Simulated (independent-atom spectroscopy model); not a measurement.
Simulated for a thin foil from relativistic binary-encounter-Bethe cross sections with tabulated yields, Coster-Kronig feeding and branching; no absorption or detector response. Only a fixed set of main lines is modelled (Kα, Kβ; from Sc Lℓ, Lη, Lα, Lβ1-4,6,15, Lγ1-3; from Gd Mα and Mβ, which are rough), and Siegbahn partners within 80 eV are merged at their weighted mean. Lines under 0.5 % are left out. Conditions: 200 keV beam, spectrum up to 40 keV.

Question: Which composition gives this spectrum?

```
energy (keV)  relative intensity
       0.743                 6.9
       0.760                 1.8
       0.851                93.4
       0.868                25.7
       0.940                 5.0
       2.010                91.9
       2.136                 4.1
       4.121                 1.9
       4.529                0.59
       4.649                47.8
       5.042                21.2
       5.062                 3.2
       5.143                 5.0
       5.384                 7.8
       5.792                 3.5
       6.069                 1.9
       7.472               100.0
       8.265                13.6
      33.034                 3.2
      33.442                 5.9
      37.720                0.60
      37.801                 1.2
```

In this model the signal per atom, relative to the largest, is 1.00 for the peak at 7.472, 0.919 for the peak at 2.010, 0.956 for the peak at 4.649.

A. LaNiP
B. LaNi₂P₂
C. LaNi₅P₃
D. La₆Ni₆P₁₇

Answer: B. Assignments: 0.743 Ni Lℓ, 0.760 Ni Lη, 0.851 Ni Lα1,2, 0.868 Ni Lβ1, 0.940 Ni Lβ3,4, 2.010 P Kα1,2, 2.136 P Kβ1,3, 4.121 La Lℓ, 4.529 La Lη, 4.649 La Lα1,2, 5.042 La Lβ1, 5.062 La Lβ4, 5.143 La Lβ3, 5.384 La Lβ2,15, 5.792 La Lγ1, 6.069 La Lγ2,3, 7.472 Ni Kα1,2, 8.265 Ni Kβ1,3, 33.034 La Kα2, 33.442 La Kα1, 37.720 La Kβ3, 37.801 La Kβ1. Intensity over signal per atom gives Ni 100.0/1.00 ≈ 100, P 91.9/0.919 ≈ 100, La 47.8/0.956 ≈ 50, in the ratio 2 : 2 : 1.
